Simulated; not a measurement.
Ca2AsI (R-3m), a sublattice moved along a line

Method: DFT PBEsol, scalar-relativistic, plane waves, PAW. The runs took a 420 eV cutoff, a Γ-centred 9×9×9 mesh and Gaussian smearing (0.05 eV). Spin–orbit coupling is left out, which matters for the heavy elements here. No spin polarisation. Energies are free energies at this smearing, counted from the undisturbed cell; pressure is positive in compression.

Zero of the scan (as given, not relaxed at this level; it stands at -1.4 GPa, and it needn't be the usual structure):

```xyz
4
Lattice="2.1985 1.2693 7.4300 -2.1985 1.2693 7.4300 0.0000 -2.5386 7.4300" Properties=species:S:1:pos:R:3 pbc="T T T"
Ca    0.0000    0.0000    5.1557
Ca    0.0000    0.0000   17.1343
As    0.0000    0.0000   11.1450
I     0.0000    0.0000    0.0000
```

Every As atom is moved by x along the Cartesian unit vector (0.000, 0.000, 1.000); the cell and all other atoms stay fixed.

```tsv
x (Å)	ΔE (meV/cell)	force along x on the moved atoms (eV/Å)	pressure (GPa)	gap on the mesh (eV)
-0.5000	576.3	2.20	-0.3	1.55
-0.2500	148.8	1.18	-1.1	1.53
0.0000	0.0	0.00	-1.4	1.52
0.1250	37.5	?	-1.3	?
0.3750	330.4	-1.72	-0.8	1.54
```

Problem. Give the withheld values.

Solution. force along x on the moved atoms (eV/Å) at x (Å) = 0.1250: -0.60; gap on the mesh (eV) at x (Å) = 0.1250: 1.52.

Timing: 5 of the runs behind this (PBEsol single point; inputs of 4 atoms) took 9.9 to 17 s of wall time each (median 16 s), on one thread (processor not recorded). Launch command: `dft run input.yaml --threads 1 --pin off --max-ram 1228MiB --backend cpu --events-out ev --progress --plain --runs-dir out`. The program was a development build.
